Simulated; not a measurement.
WO₃ (space group P4/nmm)

```xyz
8
Lattice="5.3005 0.0000 0.0000 0.0000 5.3005 0.0000 0.0000 0.0000 3.9695" Properties=species:S:1:pos:R:3 pbc="T T T"
W      2.6502     0.0000     3.6917
W      0.0000     2.6502     0.2778
O      2.6502     0.0000     1.9525
O      0.0000     2.6502     2.0171
O      1.3251     1.3251     0.0000
O      1.3251     3.9754     0.0000
O      3.9754     3.9754     0.0000
O      3.9754     1.3251     0.0000
```

This relaxed cell (volume V₀) is scaled evenly in all directions, its shape held. The atoms relax within the cell's symmetry.

All values below come from r2SCAN (plane waves to 500 eV, PAW, scalar-relativistic). k mesh 6×6×8 (Γ-centred), Fermi-Dirac smearing 0.05 eV. Energies are smeared free energies. Compression counts positive. Some relaxations began with atoms very close together and may have settled on another branch. With the shape held, the modulus is that of even scaling; a crystal free to change shape is softer. Spin-orbit coupling is left out, though W is heavy. WO3 is run without spin polarisation. WO3 was relaxed with its symmetry unable to fall. ΔE is measured from the relaxed starting cell.

```
V (Å³/atom)  ΔE (meV/atom)
-----------  -------------
13.104                31.9
13.271                19.9
13.439                11.0
13.606                 4.7
13.773                 1.2
13.941                 0.0
14.108                 1.1
14.275                 4.3
14.442                 9.5
14.610            withheld
14.777                25.3
```

Q: Fit a third-order Birch-Murnaghan form (E₀, V₀, B₀, B₀′ free) to the given rows and predict ΔE at V = 14.610.

A: Least squares on the 10 given rows: ΔE = E₀ + (9V₀B₀/16)·y²·[2 + (B₀′ − 4)y], y = (V₀/V)^(2/3) − 1, with V₀ = 13.941 Å³/atom, B₀ = 180.7 GPa (160.2 GPa = 1 eV/Å³; the term in eV is multiplied by 1000), B₀′ = 4.71, E₀ = 0.00 meV/atom; root-mean-square residual 0.03 meV/atom. At 14.610 the fit gives 16.6 meV/atom; the calculation gives 16.6 meV/atom, the same to the digits shown. For the pressure the fit gives -7.6 GPa against the computed -7.6 GPa.

(A scan under strain: stresses follow from slopes of the energy per volume, elastic moduli from its curvatures.)
